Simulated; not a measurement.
According to DFT-PBEsol with PAW potentials, IrC in the hexagonal phase (P-6m2; Ir on 1a, C on 1d) relaxes to a = 3.016 Å, c = 2.643 Å. C has 6 nearest neighbours from 2.19 Å (trigonal prismatic). Its formation energy from the elements is 1168 meV/atom, with no fitted shifts.

Electronic character: metallic (no gap). Gap from PBEsol with spin–orbit coupling: none (metallic).

The bulk modulus is 351 GPa. The relaxed-ion elastic constants in GPa are C11 = 459, C12 = 322, C13 = 212, C33 = 834, C44 = 74.0. The elastic constants imply a Debye temperature near 375 K. The highest mode at Γ lies at 453 cm⁻¹.

The start of the workflow was typed in or built on a structure type; neither database checked (COD, Materials Project) lists it. Whether it is the stable phase at ambient conditions was not checked. The PBEsol relaxation kept the symmetry of its start. At this level the phase is dynamically unstable (imaginary phonons). The run is not spin-polarised. Its formation energy is positive at this level, so the cell may be metastable or incomplete. As this level gives no gap, shear constants depend on the k-mesh and smearing (Fermi–Dirac, 0.1 eV here). As this level gives no gap, phonon frequencies hold no LO–TO term and depend on the k-mesh and smearing (Fermi–Dirac, 0.1 eV here). On the denser mesh and wider smearing of the elastic run this cell carries a stress of 0.8 GPa. The references are the lowest solids computed at this level, not always the standard phases. Scalar-relativistic: spin–orbit coupling is off unless named, which matters more the heavier the elements.

Potentials: the earlier of the program's two PAW sets. The files were generated under PBE; for other functionals the program regenerates the frozen cores, and for LDA and PBEsol the local potential too.
